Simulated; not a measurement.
AlGa$_{3}$N$_{4}$ in space group Pm (No. 6; Pearson symbol mP8) at seven volumes, LDA (plane waves, PAW), shape and atoms relaxed at each. One row is withheld.

| V (Å³/atom) | P (GPa) | gap on the k-mesh (eV) |
|---|---|---|
| 9.869 | 23.56 | 3.29 |
| 10.194 | 14.44 | 3.06 |
| 10.520 | 6.66 | 2.84 |
| 10.845 | 0.00 | 2.62 |
| 11.170 | -5.69 | 2.41 |
| 11.496 | ? | ? |
| 11.821 | -14.69 | 2.02 |

Question: Fit the shown pressures and predict the withheld one.

Answer: P = (3/2)B₀(x^(7/2) − x^(5/2))[1 + (3/4)(B′ − 4)(x − 1)] with x = (V₀/V)^(2/3). Least squares on the six rows gives V₀ = 10.845 Å³/atom, B₀ = 205 GPa, B′ = 4.23. At V = 11.496, x = 0.9619 and P = -10.57 GPa. The run itself gave -10.55 GPa.

Question: Do the same for the gap.

Answer: A parabola in y = ln(V/V₀) gives E_g = 2.62 + (-7.0)y + (1)y² eV; at y = 0.0583 that is 2.21 eV. The run gave 2.21 eV.

The workflow started from a Materials Project entry (that database holds measured and hypothetical structures alike); the Crystallography Open Database copy checked does not list it. With Al and Ga taken as one species the cell has the higher symmetry P6_3mc, so it may be an ordered model of a mixed-site phase. Its standing as an ambient phase is unchecked. The LDA relaxation kept the symmetry of its start; phonons on a q-mesh show no instability. Scalar-relativistic: spin–orbit coupling is off unless named, which matters more the heavier the elements.

Potentials: the later of the program's two PAW sets.
